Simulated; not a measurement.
**Property card for IrOs₃**

IrOs$_{3}$:
Space group Pm-3m (No. 221); a = b = c = 3.857 Å, α = β = γ = 90.00°

| atom | site | symmetry | x | y | z |
|---|---|---|---|---|---|
| Os | 3c | 4/mm.m | 0.0000 | 0.5000 | 0.5000 |
| Ir | 1a | m-3m | 0.0000 | 0.0000 | 0.0000 |

Space group Pm-3m (No. 221), Cu3Au type; conventional cell a = b = c = 3.8571 Å, α = β = γ = 90.00°.

Method: plane-wave PAW PBE. The cell and atoms are relaxed at this level. Other levels are named where they apply.

### Cell and energy

- Volume per atom = 14.35 Å³
- Density = 22.08 g/cm³
- Formation energy from the elements (no fitted shifts) = 0.081 eV/atom

### Electronic structure

* **Electronic character**: metallic (no gap)
* **Density of states at the Fermi level**: 0.64 states/eV per atom (mean over ±0.08 eV)
* **Gap with spin–orbit coupling**: none (metallic)

### Mechanics

- Bulk modulus (Birch–Murnaghan fit) = 382 GPa
- Pressure derivative B′ = 4.9

The start of the workflow was typed in or built on a structure type; neither database checked (COD, Materials Project) lists it. Whether it is the stable phase at ambient conditions was not checked. The PBE relaxation kept the symmetry of its start; its stability against distortions is not shown here. The run is not spin-polarised. The references are the lowest solids computed at this level, not always the standard phases. Scalar-relativistic: spin–orbit coupling is off unless named, which matters more the heavier the elements.

Potentials: the earlier of the program's two PAW sets.
